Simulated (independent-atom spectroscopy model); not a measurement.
# X-ray reflectivity of WO₃ / SrTiO₃ / V / IrO₂ / GaAs

Model calculation of the specular X-ray reflectivity by Parratt recursion with Névot-Croce roughness and Henke factors; no beam divergence or background; θ is the grazing angle of incidence, not 2θ. Photon energy 8047.8 eV; layers from the top.

```
 layer  density (g/cm³)  thickness (nm)  roughness of its top (nm)
   WO₃             6.65            46.1                       0.94
SrTiO₃             4.39            16.4                       0.48
     V              5.4            2.61                       0.41
  IrO₂            10.32            12.3                        0.6
  GaAs             5.32       substrate                       0.24
```

(θ (°), log₁₀ R): (0.060, -0.01), (0.070, -0.01), (0.080, -0.01), (0.090, -0.02), (0.100, -0.02), (0.110, -0.02), (0.120, -0.02), (0.130, -0.02), (0.140, -0.03), (0.150, -0.03), (0.160, -0.03), (0.170, -0.03), (0.180, -0.04), (0.190, -0.04), (0.200, -0.04), (0.210, -0.05), (0.220, -0.05), (0.230, -0.05), (0.240, -0.06), (0.250, -0.06), (0.260, -0.07), (0.270, -0.08), (0.280, -0.09), (0.290, -0.10), (0.300, -0.11), (0.310, -0.14), (0.320, -0.17), (0.330, -0.24), (0.340, -0.41), (0.350, -0.61), (0.360, -0.55), (0.370, -0.93), (0.380, -1.06), (0.390, -0.74), (0.400, -1.12), (0.410, -1.73), (0.420, -0.89), (0.430, -0.88), (0.440, -1.47), (0.450, -2.17), (0.460, -1.15), (0.470, -1.06), (0.480, -1.37), (0.490, -2.34), (0.500, -2.06), (0.510, -1.71), (0.520, -1.80), (0.530, -1.95), (0.540, -1.91), (0.550, -1.96)

The reflectivity stays below one half from 0.34° on. Away from its ends the grid shows 6 minima deeper than 0.02 in log₁₀ R, and log₁₀ R is -2.0 at 0.55°.
